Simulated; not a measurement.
An input:

Input:
```yaml
crystal:
  lattice:
    - [8.6124984191, 0.0, 0.0]
    - [-4.3062492095, 7.458642421, 0.0]
    - [0.0, 0.0, 4.4633274909]
  atoms:
    - { symbol: Na, position: [0.3333333333, 0.6666666667, 0.25] }
    - { symbol: Na, position: [0.6666666667, 0.3333333333, 0.75] }
    - { symbol: Mo, position: [0.1513248804, 0.1945393484, 0.25] }
    - { symbol: Mo, position: [0.8486751196, 0.8054606516, 0.75] }
    - { symbol: Mo, position: [0.9567855321, 0.1513248804, 0.75] }
    - { symbol: Mo, position: [0.0432144679, 0.8486751196, 0.25] }
    - { symbol: Mo, position: [0.8054606516, 0.9567855321, 0.25] }
    - { symbol: Mo, position: [0.1945393484, 0.0432144679, 0.75] }
    - { symbol: Se, position: [0.9156730724, 0.2991262652, 0.25] }
    - { symbol: Se, position: [0.0843269276, 0.7008737348, 0.75] }
    - { symbol: Se, position: [0.6165468071, 0.9156730724, 0.75] }
    - { symbol: Se, position: [0.3834531929, 0.0843269276, 0.25] }
    - { symbol: Se, position: [0.7008737348, 0.6165468071, 0.25] }
    - { symbol: Se, position: [0.2991262652, 0.3834531929, 0.75] }
kpoints:
  mp_grid: { grid: [6, 6, 9] }
  band_path:
    path:
      - [[0.0, 0.0, 0.0], [0.5, 0.0, 0.0], [0.3333333333, 0.3333333333, 0.0], [0.0, 0.0, 0.0], [0.0, 0.0, 0.5], [0.5, 0.0, 0.5], [0.3333333333, 0.3333333333, 0.5], [0.0, 0.0, 0.5]]  # Γ-M-K-Γ-A-L-H-A
      - [[0.5, 0.0, 0.5], [0.5, 0.0, 0.0]]  # L-M
      - [[0.3333333333, 0.3333333333, 0.5], [0.3333333333, 0.3333333333, 0.0]]  # H-K
    npoints: 7
basis: { xc_grid: 2 }
hamiltonian:
  xc: pbesol
  pseudopotentials: { kind: paw }
scf:
  n_extra_bands: 28
  convergence: { dr2_threshold: 0.0000000001 }
  occupations: { method: gaussian, width: 0.05 }
checkpoint: { write: metal.run }
output:
  forces: true
  stress: true
  eigenvalues: true
  cutoff_correction: 700 eV
  dos:
    e_range: [-15.0, 12.0]
    de: 0.05
    nscf_kmesh: { grid: [9, 9, 14] }
    projected: { site_lists: { cell: [Mo, Na, Se] } }
```

Problem. How many symmetry operations and irreducible k-points will the run report?

Solution. 12 operations, 40 of 324 k-points.

Problem. With a cutoff of 420 eV, how many plane waves at Γ?

Solution. 5601.

It took about 9 core-minutes (a rough figure) on shared server cores.

Space group P6_3/m. The first step of the workflow began from a Materials Project structure, measured or hypothetical; the Crystallography Open Database copy checked does not list it. Whether it is the stable phase at ambient conditions was not checked. The cell was relaxed with PBEsol under the symmetry of its start; of distortions, only those at the zone centre were tested. The run is not spin-polarised.

Potentials: the later of the program's two PAW sets.

The program is a plane-wave DFT code.
